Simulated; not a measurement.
CsPF6, a cell with some sites substituted

```
Cs F P
1.0
     3.83560    2.25212    2.66367
    -3.87014    2.27041    2.69814
    -0.00143   -4.45548    2.62524
Cs F P
1 6 1
Cartesian
  -0.0229 0.0485 4.1907
  -0.3390 3.0852 4.4197
  -2.3025 -1.3352 4.1716
  2.4958 -1.1219 4.3411
  0.4226 -2.9554 3.4617
  2.4233 1.5498 3.6476
  -2.8033 1.0860 3.5873
  -0.0723 -4.1162 2.6582
```

Method: r2SCAN, no spin polarisation; PAW, plane waves to 500 eV, 4×4×4 (shifted by 0, 0, 0.5 steps) mesh, gaussian occupations (width 0.0289 eV), atoms fixed.

Forces: The largest is on P8: 9.09 eV/Å, components (-1.07, -8.35, -3.44). It makes 163° with the line to a nearest neighbour, F5 at 1.50 Å, pointing away from it.
Stress: The pressure is -11.7 GPa (compression positive), so with the atoms held at these fractions the cell would first shrink; the forces are large, so a full relaxation may end otherwise. The principal stresses -20.5, -13.4, -1.3 GPa differ, so its shape would change too.
Band edges: Within 0.7 eV of the edges, the states project mainly on F p (99 %) below the gap and on F p (55 %) and P s (38 %) above it.
Formation energy: -2.17 eV an atom against the elements' usual phases (free molecules for gases, crystals otherwise, with no correction for O₂ or N₂), so it is bound against them; other compounds may still compete. Relaxing would lower it.
Electronic structure: The gap on the k mesh is 2.06 eV; the mesh may miss the band edges, so the true gap of this level can be smaller.

Origin: a cell with some sites substituted, so it need not be a known compound. Caveats: an odd or shifted mesh can miss the band edges, so this level's true gap may be smaller; atoms or cell far from equilibrium.

The run behind this (8 atoms in its input) took 52 s on 2 threads (processor not recorded). The program was a development build.
